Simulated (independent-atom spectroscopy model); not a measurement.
Simulated microprobe data: single-scattering Monte Carlo (8000 tracks, Dirac elastic cross sections, Joy-Luo stopping), k-ratios against notional pure-element standards, absorption on the way out, no fluorescence or Coster-Kronig feeding. H to Be give no line.

Problem. At 25 keV and take-off angle 40° a compound of density 9.573 g/cm³ gives the k-ratios Ba Lα 0.137, Bi Mα 0.504, Pd Lα 0.180. It holds only these elements. What is its simplest formula?

Solution. The composition follows by iterating the matrix correction: BaBi₂Pd₂, with mass fractions Ba 17.9 %, Bi 54.4 %, Pd 27.7 %. The matrix corrections, mass fraction over k-ratio, are Ba 1.31, Bi 1.08, Pd 1.54; the escaping fractions of the generated X-rays are Ba 0.64, Bi 0.58, Pd 0.45.

Run: 1.0 s of CPU time on 1 thread of Intel(R) Xeon(R) Processor @ 2.60GHz (shared host), peak memory 0.87 GiB. The time includes the standards where they had not yet been cached.
